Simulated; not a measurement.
With the unnamed program at the r²SCAN level (PAW), Si2Mo in the hexagonal phase (P6_222; Si on 6j, Mo on 3d) relaxes to a = 4.585 Å, c = 6.577 Å. Its formation energy from the elements is -0.44 eV/atom, with no fitted shifts.

The Kohn–Sham gap is 0.16 eV (indirect). The valence maximum lies at L and the conduction minimum at M (3 equivalent valleys). HSE06 on the same cell gives 0.54 eV. Gap from r²SCAN with spin–orbit coupling: 0.15 eV. The electron mass is 0.33, 0.45, 0.45 mₑ (principal values). The hole mass is 0.44, 0.46, 0.55 mₑ (principal values).

The bulk modulus is 221 GPa. The relaxed-ion elastic constants in GPa are C11 = 441, C12 = 75.6, C13 = 130, C33 = 448, C44 = 157. The elastic constants imply a Debye temperature near 708 K. Perturbation theory gives ε∞ = 26.5 (xx = yy), 23.7 (zz). Letting the ions move raises it to ε0 = 54.9 (xx = yy), 46.8 (zz). Born charges are Si +3.98, Mo -7.96 e. The phonon dispersion is stable (no imaginary branch). Without the LO–TO term the highest mode at Γ lies at 419 cm⁻¹. Bader charges are Si -0.09, Mo +0.19 e.

The workflow started from a Materials Project entry (that database holds measured and hypothetical structures alike); the Crystallography Open Database copy checked does not list it. It is not the phase usual at ambient conditions (space group No. 139). The r²SCAN relaxation kept the symmetry of its start. No spin polarisation was allowed. The references are the lowest solids computed at this level, not always the standard phases. Scalar-relativistic: spin–orbit coupling is off unless named, which matters more the heavier the elements.

Potentials: the earlier of the program's two PAW sets. The files were generated under PBE; for other functionals the program regenerates the frozen cores, and for LDA and PBEsol the local potential too.
